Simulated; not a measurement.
LaTiO$_{2}$F in space group P4/mmm (No. 123; La on 1d, Ti on 1a, O on 2f, F on 1b) at seven volumes, PBEsol in a plane-wave PAW code, shape and atoms relaxed at each. One row is withheld.

```json
[
 {"V (Å³/atom)": "11.287", "P (GPa)": "19.26"},
 {"V (Å³/atom)": "11.659", "P (GPa)": "?"},
 {"V (Å³/atom)": "12.031", "P (GPa)": "5.38"},
 {"V (Å³/atom)": "12.403", "P (GPa)": "0.00"},
 {"V (Å³/atom)": "12.776", "P (GPa)": "-4.56"},
 {"V (Å³/atom)": "13.148", "P (GPa)": "-8.42"},
 {"V (Å³/atom)": "13.520", "P (GPa)": "-11.67"}
]
```

Question: Fit the shown pressures and predict the withheld one.

Answer: Third-order Birch–Murnaghan: P = (3/2)B₀(x^(7/2) − x^(5/2))[1 + (3/4)(B′ − 4)(x − 1)] with x = (V₀/V)^(2/3). Least squares on the six rows gives V₀ = 12.403 Å³/atom, B₀ = 164.7 GPa, B′ = 4.56. At V = 11.659, x = 1.0421 and P = 11.73 GPa. The run itself gave 11.74 GPa.

The start of the workflow was typed in or built on a structure type; neither database checked (COD, Materials Project) lists it. Whether it is the stable phase at ambient conditions was not checked. The cell was relaxed with PBEsol under the symmetry of its start. At this level the phase is dynamically unstable (imaginary phonons). The workflow began spin-polarised and lost its moments. The cell computed holds one magnetic atom, so no antiferromagnetic order was within reach. Scalar-relativistic: spin–orbit coupling is off unless named, which matters more the heavier the elements.

Potentials: the earlier of the program's two PAW sets. The files were generated under PBE; for other functionals the program regenerates the frozen cores, and for LDA and PBEsol the local potential too.
